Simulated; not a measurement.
**AcPd₂ (AlB2-type structure)**

Computed with an electronic-structure code (plane waves, PAW, 600 eV cutoff): PBE, scalar-relativistic, no spin polarisation, 8×8×8 k-mesh, Gaussian smearing of 0.05 eV. The datasets are the program's generated set soft_2.

```xyz
3
Lattice="4.5982 0.0000 0.0000 -2.2991 3.9821 0.0000 0.0000 0.0000 4.0345" Properties=species:S:1:pos:R:3 pbc="T T T"
Ac    0.0000    0.0000    0.0000
Pd    0.0000    2.6548    2.0172
Pd    2.2991    1.3274    2.0172
```

The structure was built from a prototype; whether the compound forms in it isn't claimed.

The cell above was scaled in volume, and shape and atoms were relaxed at each volume within its symmetry. Energies are counted from the cell above.

```tsv
V (Å³/atom)	ΔE (meV/atom)	P (GPa)
23.27	19.3	4.7
23.64	10.0	3.3
24.13	2.4	1.6
24.62	0.0	0.0
25.12	2.2	-1.4
25.61	8.6	-2.7
26.35	25.0	-4.4
27.09	48.7	-5.9
```

Q: What do the points give for the equilibrium volume, the bulk modulus and its pressure derivative (third-order Birch–Murnaghan)?

A: V0 = 24.63 Å³/atom, B0 = 75 GPa, B0′ isn't fixed: the energies give 4.2, and a fit of the pressures differs by over 0.35.

B0·V0 = 74.9 GPa × 24.63 Å³ = 11.51 eV/atom sets the scale: near the minimum ΔE ≈ ½ B0 V0 x², with x = V/V0 − 1, and a pressure of 0.7 GPa squeezes the volume by about 1 %. At the ends of the curve: x = −5.5 % predicts 17.5 meV/atom and the run gives 19.3; x = +10.0 % predicts 57.4 meV/atom and the run gives 48.7. The lopsidedness is anharmonic: atoms resist being pushed together more than being pulled apart.

These numbers lack spin–orbit coupling. The run is a metal.

Wall times with 3 atoms in the input, where recorded: PBE fixed-volume relaxation (7 runs), 24 to 40 s each; PBE single point, 53 s. They ran on 2 threads (processor not recorded). The times give a sense of scale, and aren't a controlled comparison. The program was a development build.
